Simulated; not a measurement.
Ge (diamond)

```
Ge
1.0
    0.00000     2.85003     2.85003
    2.85003     0.00000     2.85003
    2.85003     2.85003     0.00000
Ge
2
Cartesian
  2.85003   2.85003   2.85003
  4.27505   4.27505   4.27505
```

The volume is varied about the relaxed value V₀ at fixed cell shape. Symmetry pins the atoms to their sites.

These are PBE-D3(BJ) (plane waves to 420 eV, PAW, scalar-relativistic) values and carry that method's errors. k mesh 10×10×10 (Γ-centred), Fermi-Dirac smearing 0.05 eV. Stress and pressure are positive under compression. Ge was relaxed with its symmetry unable to fall. The relaxation of Ge began in C2/m and ended in this group.

At one point of the scan the stress tensor (GPa) is:

```
    2.1      0.0      0.0
    0.0      2.1      0.0
    0.0      0.0      2.1
```

Problem. Which point is it?
A) V/V₀ = 0.985
B) V/V₀ = 0.970
C) V/V₀ = 0.940
D) V/V₀ = 0.955

Solution. B, V/V₀ = 0.970

(A scan under strain: stresses follow from slopes of the energy per volume, elastic moduli from its curvatures.)
